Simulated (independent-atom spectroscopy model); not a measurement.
X-ray reflectivity of WO₃ / GaAs

Model calculation of the specular X-ray reflectivity by Parratt recursion with Névot-Croce roughness and Henke factors; no beam divergence or background; θ is the grazing angle of incidence, not 2θ. Photon energy 8047.8 eV; layers from the top.

```csv
layer,density (g/cm³),thickness (nm),roughness of its top (nm)
WO₃,6.23,3.07,0.15
GaAs,5.32,substrate,0.67
```

```
θ (°)  log₁₀ R
  0.1    -0.02
 0.15    -0.03
  0.2    -0.04
 0.25    -0.06
  0.3    -0.13
 0.35    -0.88
  0.4    -1.26
 0.45    -1.53
  0.5    -1.75
 0.55    -1.94
  0.6    -2.10
 0.65    -2.25
  0.7    -2.39
 0.75    -2.52
  0.8    -2.64
 0.85    -2.76
  0.9    -2.87
 0.95    -2.98
    1    -3.08
 1.05    -3.18
  1.1    -3.28
 1.15    -3.38
  1.2    -3.47
 1.25    -3.56
  1.3    -3.64
 1.35    -3.71
  1.4    -3.79
 1.45    -3.86
  1.5    -3.92
 1.55    -3.98
  1.6    -4.03
 1.65    -4.09
  1.7    -4.14
 1.75    -4.19
  1.8    -4.24
 1.85    -4.28
  1.9    -4.33
 1.95    -4.38
    2    -4.42
 2.05    -4.47
  2.1    -4.51
 2.15    -4.56
  2.2    -4.60
 2.25    -4.65
  2.3    -4.69
 2.35    -4.73
  2.4    -4.78
 2.45    -4.82
  2.5    -4.86
 2.55    -4.90
  2.6    -4.94
 2.65    -4.98
  2.7    -5.02
 2.75    -5.06
  2.8    -5.10
 2.85    -5.13
  2.9    -5.17
 2.95    -5.20
    3    -5.24
 3.05    -5.27
```

The reflectivity stays below one half from 0.35° on. Away from its ends the grid shows no minima deeper than 0.02 in log₁₀ R, and log₁₀ R is -5.3 at 3.05°.
